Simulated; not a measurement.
**(Ge,C) mixing in the structure of SiGe**

These are results of DFT r2SCAN, scalar-relativistic, plane waves, PAW, not measurements. (500 eV cutoff, 6×6×6 k-mesh, Gaussian smearing of 0.02 eV, no spin polarisation)

Reference structure (relaxed):

```
Si Ge
1.0
     0.00000    0.00000   -6.45368
    -5.85657   -3.38129    0.00000
     0.00000    6.76258    0.00000
Si Ge
6 6
Direct
  0.12553 0.33333 0.33333
  0.12553 0.66667 0.00000
  0.12553 0.00000 0.66667
  0.62553 0.66667 0.66667
  0.62553 0.00000 0.33333
  0.62553 0.33333 0.00000
  0.49947 0.33333 0.33333
  0.49947 0.66667 0.00000
  0.49947 0.00000 0.66667
  0.99947 0.66667 0.66667
  0.99947 0.00000 0.33333
  0.99947 0.33333 0.00000
```

C takes some of the 6 Ge sites (atoms counted from 1 in the order above); cell and atoms are relaxed within the symmetry of each ordered start. The mixing energy is per mixed site over the two end members in this structure and cell, which needn't be the stable phases, so a gain doesn't show that the mixture is stable. These are small ordered cells, not random alloys. Gaps are generalised Kohn–Sham gaps over the whole zone.

```tsv
x(C)	sites with C	ΔH_mix (meV/site)	V (Å³/atom)	excess V (%)	space group	gap (eV)
0.000	none	0.0	21.30	0.00	P6_3mc (186)	0.66
0.167	10	241.0	18.97	-2.58	P31m (157)	0.36
0.333	9 12	349.1	16.76	-4.99	Cmc2_1 (36)	1.07
0.500	7 10 11	554.3	14.94	-5.55	Cm (8)	1.10
0.833	7 8 9 10 12	456.0	11.76	-3.29	P31m (157)	1.86
1.000	all	0.0	10.34	0.00	P6_3mc (186)	2.65
```

Cost: 6 runs of about 24 core-minutes in all, on Intel Xeon 6975P-C (Granite Rapids) (shared hosts).